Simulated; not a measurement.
**AcN in the PbO-type structure**

Computed with an electronic-structure code (plane waves, PAW, 600 eV cutoff): PBE, scalar-relativistic, no spin polarisation, 6×6×6 k-mesh, Gaussian smearing of 0.05 eV. The datasets are the program's generated set soft_2.

```xyz
4
Lattice="4.6189 0.0000 0.0000 0.0000 4.6189 0.0000 0.0000 0.0000 3.9922" Properties=species:S:1:pos:R:3 pbc="T T T"
Ac    2.3095    0.0000    1.0316
Ac    0.0000    2.3095    2.9606
N     0.0000    0.0000    0.0000
N     2.3095    2.3095    0.0000
```

The cell came from substitution into a structure type; whether the compound takes it is for experiment to say.

Cell and atoms are those of this level's equilibrium.

The cell has space group P4/nmm (read at 0.01 Å). In it the stress is 0.01, 0.01, 0.00, 0.00, 0.00, 0.00 GPa and the largest force component 0.000 eV/Å. Each change below starts from this cell, without further relaxation. Stress is in GPa, positive in compression, in the order xx, yy, zz, yz, xz, xy; energies are counted from the cell above.

**Question.** One atom was moved along a Cartesian axis, and these forces appeared. Which atom, and about how far?
```
atom  Fx (eV/Å)      Fy      Fz
 Ac1      0.000   0.089   0.014
 Ac2      0.000   0.083   0.002
  N3      0.000   0.113  -0.001
  N4      0.000  -0.285  -0.014
```

**Answer.** Atom 4 (N) is moved by 0.05 Å along y; the energy changes by 7.1 meV per cell.

**Question.** What happens when atom 2 (Ac) is moved by 0.12 Å along y?

**Answer.** The energy changes by 56.7 meV per cell, and the force on it along the shift is -0.958 eV/Å (−F/u = 7.98 eV/Å²). Stress: 0.19, 0.55, 0.30, 1.75, 0.00, 0.00. The gap on the mesh goes from 0.84 eV to 0.85 eV.
```tsv
atom	Fx (eV/Å)	Fy	Fz
Ac1	0.000	0.521	0.020
Ac2	0.000	-0.958	-0.105
N3	0.000	0.235	0.093
N4	0.000	0.201	-0.008
```
In a harmonic crystal the energy would rise by −½F·u = ½ × 7.98 × 0.12² eV = 57.5 meV, which matches.

**Question.** A single strain component, atoms carried along, gave the stress 0.08, 0.04, 0.02, 0.00, -0.74, 0.00. Which component, and about how large?

**Answer.** An engineering strain of 2 % in xz; the energy changes by 4.0 meV per cell.

**Question.** What stress follows from an engineering strain of -2 % in xx, atoms carried along?

**Answer.** 3.94, 1.72, 1.18, 0.00, 0.00, 0.00 GPa; the energy changes by 20.4 meV per cell. The gap on the mesh goes from 0.84 eV to 0.94 eV.
```
atom  Fx (eV/Å)     Fy      Fz
 Ac1      0.000  0.000   0.217
 Ac2      0.000  0.000  -0.217
  N3      0.000  0.000  -0.172
  N4      0.000  0.000   0.172
```
The change of the stress over the strain gives a clamped-atom stiffness of about 196 GPa for this component, a secant value that lies under the elastic constant in tension and over it in compression, by several per cent for each per cent of strain.
In a harmonic crystal the energy would rise by V(½Cε² − σ₀ε), with σ₀ the stress of the unstrained cell, = 21.0 meV, which matches.

**Question.** All atoms and the cell are disturbed at random:
```
CELL_PARAMETERS angstrom
4.67330 -0.05598 -0.04321
-0.05598 4.55887 -0.01548
-0.03734 -0.01338 3.95845
ATOMIC_POSITIONS crystal
Ac 0.49799 0.99762 0.26861
Ac 0.99963 0.49724 0.73948
N 0.99746 0.00030 0.99907
N 0.50492 0.50485 0.99285
```
Give the energy change, the stress and the forces.

**Answer.** 38.2 meV per cell; stress -0.94, 0.77, -0.29, 0.35, 0.70, 2.61 GPa. The gap on the mesh goes from 0.84 eV to 0.88 eV.
| atom | Fx (eV/Å) | Fy | Fz |
| --- | --- | --- | --- |
| Ac1 | 0.206 | 0.122 | -0.302 |
| Ac2 | -0.144 | 0.037 | 0.002 |
| N3 | 0.093 | 0.022 | 0.306 |
| N4 | -0.155 | -0.182 | -0.006 |

**Question.** All atoms and the cell are disturbed at random:
```xyz
4
Lattice="4.6003 0.0398 0.0082 0.0398 4.5713 -0.0137 0.0071 -0.0118 3.9874" Properties=species:S:1:pos:R:3 pbc="T T T"
Ac    2.2595    0.0465    1.0638
Ac   -0.0337    2.2892    2.8510
N     0.0288   -0.0310    0.1290
N     2.3927    2.2945   -0.0618
```
Give the energy change, the stress and the forces.

**Answer.** 130.4 meV per cell; stress 3.21, -1.85, -2.51, 0.01, -0.34, -1.81 GPa. The gap on the mesh goes from 0.84 eV to 1.03 eV.
| atom | Fx (eV/Å) | Fy | Fz |
| --- | --- | --- | --- |
| Ac1 | 0.333 | -0.172 | -0.245 |
| Ac2 | 0.464 | 0.001 | 0.807 |
| N3 | -0.279 | 0.133 | -0.501 |
| N4 | -0.519 | 0.038 | -0.061 |

Kohn–Sham gaps of semilocal functionals lie under measured ones, often by a third or more. For elements this heavy, spin–orbit coupling would shift levels and gaps; it isn't included here.

Time and hardware: 7 timed runs behind this (PBE single point; inputs of 4 atoms) took 10 to 40 s of wall time each (median 27 s), on 2 threads of Arm Neoverse V1. Launch command: `dft run input.yaml --threads 2 --pin off --max-ram 3072MiB --backend cpu --events-out ev --progress --plain --runs-dir out`. The hosts were shared, and the program was a development build.
